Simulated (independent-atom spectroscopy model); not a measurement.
## X-ray reflectivity of SrTiO₃ / LiF / SiC / InSb / GaN

Calculated: specular X-ray reflectivity by Parratt recursion with Névot-Croce roughness and Henke factors; no beam divergence or background; θ is the grazing angle of incidence, not 2θ. Photon energy 6930.3 eV; layers from the top.

| layer | density (g/cm³) | thickness (nm) | roughness of its top (nm) |
| --- | --- | --- | --- |
| SrTiO₃ | 4.74 | 28 | 0.29 |
| LiF | 2.38 | 2.78 | 0.13 |
| SiC | 2.93 | 1.81 | 0.54 |
| InSb | 5.75 | 8.71 | 0.25 |
| GaN | 6.15 | substrate | 0.41 |

| θ (°) | log₁₀ R |
| --- | --- |
| 0.08 | -0.01 |
| 0.11 | -0.02 |
| 0.14 | -0.02 |
| 0.17 | -0.03 |
| 0.2 | -0.04 |
| 0.23 | -0.04 |
| 0.26 | -0.06 |
| 0.29 | -0.07 |
| 0.32 | -0.11 |
| 0.35 | -0.35 |
| 0.38 | -0.44 |
| 0.41 | -1.49 |
| 0.44 | -1.02 |
| 0.47 | -1.03 |
| 0.5 | -1.54 |
| 0.53 | -2.70 |
| 0.56 | -1.45 |
| 0.59 | -1.34 |
| 0.62 | -1.72 |
| 0.65 | -3.54 |
| 0.68 | -2.15 |
| 0.71 | -1.80 |
| 0.74 | -1.92 |
| 0.77 | -2.41 |
| 0.8 | -3.61 |
| 0.83 | -2.80 |
| 0.86 | -2.39 |
| 0.89 | -2.33 |
| 0.92 | -2.56 |
| 0.95 | -3.33 |
| 0.98 | -3.51 |
| 1.01 | -2.79 |
| 1.04 | -2.68 |
| 1.07 | -2.92 |
| 1.1 | -3.47 |
| 1.13 | -3.48 |
| 1.16 | -3.28 |
| 1.19 | -3.36 |
| 1.22 | -3.43 |
| 1.25 | -3.29 |

The reflectivity stays below one half from 0.35° on. Away from its ends the grid shows 7 minima deeper than 0.02 in log₁₀ R, and log₁₀ R is -3.3 at 1.25°.
